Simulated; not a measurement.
InHO2 in space group Pnnm (No. 58; In on 2a, H on 2c, O on 4g) at seven volumes, PBEsol (plane waves, PAW), shape and atoms relaxed at each. One row is withheld.

```csv
V (Å³/atom),P (GPa),gap on the k-mesh (eV)
8.931,19.46,2.63
9.225,11.84,2.40
9.520,5.42,2.18
9.814,0.00,1.98
10.109,-4.56,1.78
10.403,?,?
10.698,-11.56,1.42
```

Q: Fit the shown pressures and predict the withheld one.

A: P = (3/2)B₀(x^(7/2) − x^(5/2))[1 + (3/4)(B′ − 4)(x − 1)] with x = (V₀/V)^(2/3). Least squares on the six rows gives V₀ = 9.815 Å³/atom, B₀ = 165 GPa, B′ = 4.76. At V = 10.403, x = 0.9620 and P = -8.36 GPa. The run itself gave -8.38 GPa.

Q: Do the same for the gap.

A: A parabola in y = ln(V/V₀) gives E_g = 1.98 + (-6.7)y + (3)y² eV; at y = 0.0582 that is 1.60 eV. The run gave 1.60 eV.

The workflow started from a Materials Project entry (that database holds measured and hypothetical structures alike); the Crystallography Open Database copy checked does not list it. COD files the formula under space group No. 31, so this cell is another polymorph or a model. Whether it is the stable phase at ambient conditions was not checked. The cell was relaxed with PBEsol under the symmetry of its start; which holds each H midway between two O (a symmetric hydrogen bond) at every volume, the expanded ones too; whether H moving off-centre, as in an ordinary O–H···O bond, lowers the energy was not tested. Scalar-relativistic: spin–orbit coupling is off unless named, which matters more the heavier the elements.

Potentials: the later of the program's two PAW sets.
